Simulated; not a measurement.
An input:

Input:
```yaml
crystal:
  lattice:
    - [-2.0276466297, 2.0276466297, 5.3721714932]
    - [2.0276466297, -2.0276466297, 5.3721714932]
    - [2.0276466297, 2.0276466297, -5.3721714932]
  atoms:
    - { symbol: Eu, position: [0.0, 0.0, 0.0] }
    - { symbol: P, position: [0.6438853725, 0.6438853725, 0.0] }
    - { symbol: P, position: [0.3561146275, 0.3561146275, 0.0] }
    - { symbol: Os, position: [0.25, 0.75, 0.5] }
    - { symbol: Os, position: [0.75, 0.25, 0.5] }
kpoints:
  mp_grid: { grid: [14, 14, 14] }
hamiltonian:
  xc: r2scan
  pseudopotentials: { kind: paw }
magnetization: { spin_polarized: true }
scf:
  occupations: { method: gaussian, width: 0.05 }
relax:
  f_tol: 0.002
  max_steps: 60
  cell: { stress_tol: 0.015 }
output: { eigenvalues: true, populations: true }
```

Problem. How many symmetry operations and irreducible k-points will the run report?

Solution. 16 operations, 244 of 2744 k-points.

Problem. With a cutoff of 500 eV, how many plane waves at Γ?

Solution. 2291.

It took very roughly 28 core-minutes on shared server cores.

Space group I4/mmm. The first step of the workflow began from a Materials Project structure, measured or hypothetical; the Crystallography Open Database copy checked does not list it. Its standing as an ambient phase is unchecked. Symmetry was held in the r²SCAN relaxation; whether a distortion lowers the energy is not shown. The run started spin-polarised, from site moments not listed above, and ended ferromagnetic, the only order run, not a proven ground state. Caveat: open 4f shells can settle in a state that is not the lowest. No Hubbard U is applied. Spin–orbit coupling is left out wherever it is not named.

Potentials: the later of the program's two PAW sets.

The program is a plane-wave DFT code.
